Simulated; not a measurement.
LiCl:
```yaml
crystal:
  lattice:
    - [0.00000, 2.55614, 2.55614]
    - [2.55614, 0.00000, 2.55614]
    - [2.55614, 2.55614, 0.00000]
  atoms:
    - { symbol: Li, position: [0.00000, 0.00000, 0.00000] }
    - { symbol: Cl, position: [0.50000, 0.50000, 0.50000] }
```

Relaxed with r²SCAN.

### Question
Give charges and volumes of the symmetry-independent atoms from Bader basins, DFT-r²SCAN with PAW potentials.

### Answer


| atom | Bader charge (e) | Bader volume (Å³) |
|---|---|---|
| Li1 | +0.91 | 3.6 |
| Cl2 | -0.91 | 29.8 |

Space group Fm-3m (rock salt). The cell was relaxed with r²SCAN under the symmetry of its start; phonons on a q-mesh show no instability.

Potentials: the later of the program's two PAW sets.
